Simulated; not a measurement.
Unnamed-code input:

Unnamed-code input:
```yaml
crystal:
  lattice:
    - [3.6047583227, 0.0, 0.0]
    - [0.0, 3.6047583227, 0.0]
    - [0.0, 0.0, 5.2648094786]
  atoms:
    - { symbol: Hf, position: [0.5, 0.5, 0.5] }
    - { symbol: Hf, position: [0.0, 0.0, 0.0] }
    - { symbol: O, position: [0.0, 0.5, 0.6932515737] }
    - { symbol: O, position: [0.0, 0.5, 0.1932515737] }
    - { symbol: O, position: [0.5, 0.0, 0.8067484263] }
    - { symbol: O, position: [0.5, 0.0, 0.3067484263] }
kpoints:
  mp_grid: { grid: [8, 8, 5] }
  band_path:
    path:
      - [[0.0, 0.0, 0.0], [0.0, 0.5, 0.0], [0.5, 0.5, 0.0], [0.0, 0.0, 0.0], [0.0, 0.0, 0.5], [0.0, 0.5, 0.5], [0.5, 0.5, 0.5], [0.0, 0.0, 0.5]]  # Γ-X-M-Γ-Z-R-A-Z
      - [[0.0, 0.5, 0.0], [0.0, 0.5, 0.5]]  # X-R
      - [[0.5, 0.5, 0.0], [0.5, 0.5, 0.5]]  # M-A
      - [VBM, CBM]
    npoints: 12
basis: { xc_grid: 2 }
hamiltonian:
  xc: pbe
  pseudopotentials: { paw: { folder: ./paw }, kind: paw }
scf:
  n_extra_bands: 12
  convergence: { dr2_threshold: 0.0000000001 }
  occupations: { method: fixed }
checkpoint: { write: static.run }
output:
  forces: true
  stress: true
  eigenvalues: true
  cutoff_correction: 700 eV
  dos:
    e_range: [-15.0, 12.0]
    de: 0.05
    nscf_kmesh: { grid: [12, 12, 8] }
    projected: { site_lists: { cell: [Hf, O] } }
```

Output (shortened):

```
Pseudopotentials: kind: paw
Pseudopotential: Hf, paw, valence charge 26
Pseudopotential: O, paw, valence charge 6
Functional definition: PBE
Crystal: 6 atoms, lattice volume = 68.412 Å³
Basis set: ecut = 420 eV, 1321 PW (Γ), exchange–correlation on 50×50×72 points (8 copies of the dense FFT grid, shifted against one another)
Bands: 50, of which v1, the nominal top of the filled ones, is band 38 counted from 1 (37 counted from 0)
Symmetry: 16 space group operations
Space group: P42/nmc (ITA 137), of the structure as read, at distance tolerance 4.1e-5 Å
k-points: 45 of 320
Initial density: superposition of atomic densities (chi_scale 0.1, normalization cell, long waves kept (reshape's long-wave potential 0.00 eV rms))
Initial wavefunctions: pseudopotential atomic-orbital guess
Eigensolver: davidson
Functional: x = pbe(κ = 0.804, μ = 0.2195149727645171), c = pbe(β = 0.06672455060314922)
SCF iter   1: F=—  HF=-33725.872480 eV  |F-HF|=—  |Δ(HF+E_count)|=         —  Δρ=8.68e-2  dr2=3.90e0  ethr=3.10e-3  ⟨swp⟩=4.0  Hψ=6126  notcnv=0  defer=336
all-band conjugate gradients solve this SCF's bands
preconditioner: auto → Resta (q_TF=auto, 2.777 Å⁻¹)
SCF iter   2: F=—  HF=-33725.003180 eV  |F-HF|=—  |Δ(HF+E_count)|=   8.69e-1  Δρ=4.19e-2  dr2=1.00e0  ethr=3.10e-3  ⟨swp⟩=2.1  Hψ=4386  notcnv=0  defer=354
SCF iter   3: F=—  HF=-33724.801486 eV  |F-HF|=—  |Δ(HF+E_count)|=   2.02e-1  Δρ=2.17e-2  dr2=2.61e-1  ethr=1.32e-3  ⟨swp⟩=2.0  Hψ=3370  notcnv=0  defer=447
SCF iter   4: F=—  HF=-33724.714557 eV  |F-HF|=—  |Δ(HF+E_count)|=   8.69e-2  Δρ=7.21e-3  dr2=2.57e-2  ethr=3.44e-4  ⟨swp⟩=2.0  Hψ=3754  notcnv=0  defer=436
SCF iter   5: F=—  HF=-33724.732344 eV  |F-HF|=—  |Δ(HF+E_count)|=   1.78e-2  Δρ=2.95e-3  dr2=5.49e-3  ethr=3.39e-5  ⟨swp⟩=2.9  Hψ=3730  notcnv=0  defer=450
SCF iter   6: F=—  HF=-33724.731792 eV  |F-HF|=—  |Δ(HF+E_count)|=   5.52e-4  Δρ=6.84e-4  dr2=3.28e-4  ethr=7.22e-6  ⟨swp⟩=2.0  Hψ=3377  notcnv=0  defer=450
SCF iter   7: F=—  HF=-33724.732544 eV  |F-HF|=—  |Δ(HF+E_count)|=   7.52e-4  Δρ=4.35e-4  dr2=1.07e-4  ethr=4.31e-7  ⟨swp⟩=2.0  Hψ=3733  notcnv=0  defer=375
SCF iter   8: F=—  HF=-33724.732645 eV  |F-HF|=—  |Δ(HF+E_count)|=   1.01e-4  Δρ=6.16e-5  dr2=1.91e-6  ethr=1.40e-7  ⟨swp⟩=2.2  Hψ=3379  notcnv=0  defer=330
SCF iter  11: F=-33724.732532 eV  HF=-33724.732532 eV  |F-HF|=5.09e-11  |Δ(HF+E_count)|=   2.36e-9  Δρ=2.64e-7  dr2=3.50e-11  ethr=1.00e-12  ⟨swp⟩=12.1  Hψ=12893  notcnv=0
SCF 1 converged in 11 iterations: F = -33724.732532 eV  dr2 = 3.50e-11
NSCF: frozen V_eff on 40 k-points
NSCF: frozen V_eff on 40 k-points
NSCF: frozen V_eff on 40 k-points
NSCF: frozen V_eff on 40 k-points
NSCF: frozen V_eff on 21 k-points
NSCF: frozen V_eff on 15 k-points
NSCF: frozen V_eff on 27 k-points
NSCF: frozen V_eff on 13 k-points
NSCF: frozen V_eff on 10 k-points
NSCF: frozen V_eff on 124 k-points
NSCF: frozen V_eff on 140 k-points
SCF converged after 11 iterations
Free energy (F): -33724.732532 eV
Harris-Foulkes:  -33724.732532 eV  (|F-HF|=5.09e-11)
Internal energy: -33724.732532 eV  (E = F + TS)
E sigma→0 (E₀):  -33724.732532 eV
Estimated correction to a cutoff of 700 eV: -0.020648 eV
Fermi energy:    13.170538 eV
--- Per-component energies (eV) ---
  E_band       = -60.442760
  E_kinetic    = 1483.581204
  E_local      = -14330.739081  (includes V_loc(G=0)·N_el)
  E_nonlocal   = 336.875640
  E_hartree    = 6810.935021
  E_xc         = -818.927707
  E_vxc        = -874.526555  (∫ρ·V_xc dr)
  E_paw        = -16049.719845  (= ΣΔE_a)
  E_vpaw       = -297.507229  (= ΣTr[D̂ρ^β])
  E_aug_tail   = 0.003142  (compensation charges beyond the density's cutoff)
  E_ewald      = -11156.740907
  E_smearing   =  0.000000  (= −TS)
  E_closure    =  0.000000  (closes the sum)
  Σ components = -33724.732532   (vs F -33724.732532, Δ=0.00e0)
  [band-id]    e_kinetic+e_local+e_nonlocal+2·e_hartree+e_vxc+e_vpaw+e_augmentation_tail = -60.442837   (vs E_band -60.442760, Δ=-7.69e-5)
--- Forces (eV/Å), atoms counted from 1 ---
  atom   1  Hf     0.00000000     0.00000000     0.00000000
  atom   2  Hf     0.00000000     0.00000000     0.00000000
  atom   3  O      0.00000000     0.00000000    -0.00027408
  atom   4  O      0.00000000     0.00000000    -0.00027408
  atom   5  O      0.00000000     0.00000000     0.00027408
  atom   6  O      0.00000000     0.00000000     0.00027408
  max |Σ_I F_I| component: 0.00e0 eV/Å
--- Stress (GPa, compression-positive) ---
        0.011247       0.000000       0.000000
        0.000000       0.011247       0.000000
        0.000000       0.000000       0.012578
  P = ⅓ Tr σ = 0.0117 GPa (0.117 kbar)
  The stress holds the Pulay correction. Without it, at fixed plane waves, as pw.x and ABINIT print it: P = -0.4649 GPa
  The stress includes an estimate of the error left by incomplete SCF convergence (largest component -0.0001 GPa).
--- Band table (eV; the first three rows and the last of 45) ---
  k-point 0: bands = ["-47.1906", "-47.1774", "-16.1505", "-15.8211", "-15.8211", "-15.7913", "-15.7283", "-15.7283", "-4.6920", "-3.1762", "-2.9398", "-2.4576", "2.9456", "2.9456", "2.9495", "2.9546", "2.9546", "2.9741", "2.9831", "2.9862", "2.9862", "2.9957", "2.9998", "2.9998", "3.0024", "3.1516", "8.1208", "8.6179", "8.8336", "8.8336", "10.6461", "10.6461", "11.8400", "11.8400", "12.3978", "13.0243", "13.1130", "13.1130", "17.8465", "17.8682", "19.0130", "19.1869", "19.5183", "20.5047", "21.9599", "21.9599", "23.5843", "23.5843", "24.1296", "26.4503"]
  k-point 1: bands = ["-47.1893", "-47.1786", "-16.1185", "-15.8281", "-15.8123", "-15.8123", "-15.7372", "-15.7372", "-4.5458", "-3.1457", "-3.1085", "-2.5155", "2.9465", "2.9465", "2.9499", "2.9559", "2.9559", "2.9762", "2.9852", "2.9852", "2.9915", "2.9936", "2.9958", "2.9984", "2.9984", "3.1292", "8.4513", "8.9303", "8.9303", "8.9738", "10.3111", "10.3111", "11.8502", "12.1069", "12.1069", "12.4466", "13.1347", "13.1347", "17.9751", "18.0469", "19.0366", "19.0503", "19.9350", "21.0688", "22.0201", "22.0201", "23.3411", "23.3411", "23.9147", "24.1766"]
  k-point 2: bands = ["-47.1860", "-47.1819", "-16.0326", "-15.9218", "-15.7894", "-15.7894", "-15.7603", "-15.7603", "-4.1497", "-3.6228", "-2.9265", "-2.6956", "2.9483", "2.9483", "2.9557", "2.9577", "2.9577", "2.9708", "2.9815", "2.9836", "2.9836", "2.9882", "2.9959", "2.9959", "3.0298", "3.0792", "9.1935", "9.1935", "9.3618", "9.7868", "9.7868", "9.9250", "10.6256", "11.2076", "12.4154", "12.4154", "13.1705", "13.1705", "18.2706", "18.5309", "18.6728", "18.9542", "20.9192", "22.2118", "22.2154", "22.2154", "22.3039", "22.8661", "22.8661", "23.2599"]
  k-point 44: bands = ["-47.1748", "-47.1748", "-16.0659", "-16.0659", "-15.9887", "-15.9887", "-15.8770", "-15.8770", "-2.9044", "-2.9044", "-2.8182", "-2.8182", "2.9407", "2.9407", "2.9451", "2.9451", "2.9568", "2.9568", "2.9589", "2.9589", "2.9651", "2.9651", "3.0048", "3.0048", "3.0167", "3.0167", "8.4819", "8.4819", "9.2833", "9.2833", "11.0562", "11.0562", "11.6645", "11.6645", "11.7383", "11.7383", "13.0751", "13.0751", "18.9863", "18.9863", "19.3888", "19.3888", "20.2157", "20.2157", "20.3190", "20.3190", "22.1719", "22.1719", "26.7800", "26.7800"]
  band table: 50 of 50 bands, residual norms ≤ 1.0e-3 eV
```

Cost: about 40 core-seconds (a rough figure) on shared cores.

Space group P4_2/nmc. This is a known high-temperature phase of the composition, computed here at zero pressure and temperature. The cell was relaxed with PBE under the symmetry of its start; its stability against distortions is not shown here. No spin polarisation was allowed. Scalar-relativistic: spin–orbit coupling is off unless named, which matters more the heavier the elements.

Potentials: the earlier of the program's two PAW sets.

The unnamed code is a plane-wave DFT program.
